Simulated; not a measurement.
**Question.** Each is relaxed and computed with DFT-PBE with PAW potentials. Which is the only one with a gap?
A) CoSi2, fluorite or antifluorite type
B) AlCr2C, P6_3/mmc (Al on 2d, Cr on 4f, C on 2a)
C) TiSi2, Cmcm (Ti on 4c, Si on 4c, Si on 4c)
D) SiC, wurtzite

**Answer.** D, SiC, wurtzite. SiC: gap 2.31 eV (indirect); TiSi2: metal; AlCr2C: metal; CoSi2: metal. All cells were relaxed under the symmetry of their starts (and spin orders); stability against distortions was not tested throughout. Rows with no word on spin ran without spin polarisation.

Potentials: the earlier of the program's two PAW sets.
